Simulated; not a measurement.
Question: Hill shear modulus from LDA minus that from PBEsol (% of the latter), each on its own relaxed cell (plane waves, PAW; no spin–orbit coupling, no Hubbard U), over 13 phases of the class «oxides of main-group metals» (silicon and zinc counted in): what sign and size do you expect?

Answer: Mean 5 %, median 6 %, mean absolute 7 %; eight in ten lie between -2 and 9 %, and 85 % are above zero.

Some cases that may be named, with their rank among the 13 from the lowest: SiO2, P4_12_12 (Si on 4a, O on 8b) -4 % (rank 2); MgZnO2, P3m1 (Mg on 1b, Zn on 1c, O on 1b, O on 1c) 4 % (rank 3); SiO2, rutile 6 % (rank 6); Mg2ZnO3, P-3m1 (Mg on 2d, Zn on 1a, O on 2d, O on 1b) 9 % (rank 12); MgZn2O3, P-3m1 (Mg on 1a, Zn on 2d, O on 2d, O on 1b) 10 % (rank 13).

The phases are those computed here (of each formula those with measured values and the lowest at some level), not a balanced benchmark, and neither functional is the truth. Pairs that end in unlike spin orders or unlike minima (c/a over 6 % apart, 30 % for weakly bound crystals), magnets with 4f shells, solids of gases and phases set aside for tests are left out, and so are metals.

Not the usual ambient phase (quartz): SiO2, rutile; SiO2, P4_12_12 (α-cristobalite, metastable). Standing as an ambient phase not checked: MgZnO2, P3m1 (Mg on 1b, Zn on 1c, O on 1b, O on 1c); Mg2ZnO3, P-3m1 (Mg on 2d, Zn on 1a, O on 2d, O on 1b); MgZn2O3, P-3m1 (Mg on 1a, Zn on 2d, O on 2d, O on 1b). Perhaps ordered models of mixed-site phases: MgZnO2, P3m1 (Mg on 1b, Zn on 1c, O on 1b, O on 1c); Mg2ZnO3, P-3m1 (Mg on 2d, Zn on 1a, O on 2d, O on 1b); MgZn2O3, P-3m1 (Mg on 1a, Zn on 2d, O on 2d, O on 1b). All cells were relaxed under the symmetry of their starts (and spin orders); stability against distortions was not tested throughout.

Potentials: the later of the program's two PAW sets.

The program is a plane-wave DFT code.
